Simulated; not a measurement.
Task: NaMgF3 (cubic perovskite, space group No. 221) is relaxed with LDA (plane waves, PAW). What lattice parameters of the conventional cell result?

Result: a = 3.831 Å.

Task: Is it a metal or does it have a gap at this level?

Result: A gap of 6.06 eV, indirect.

Space group Pm-3m (cubic perovskite). The workflow started from a Materials Project entry (that database holds measured and hypothetical structures alike); the Crystallography Open Database copy checked does not list it. COD files the formula under space group No. 62, so this cell is another polymorph or a model. Its standing as an ambient phase is unchecked. Symmetry was held in the LDA relaxation. At this level the phase is dynamically unstable (imaginary phonons).

Potentials: the later of the program's two PAW sets.
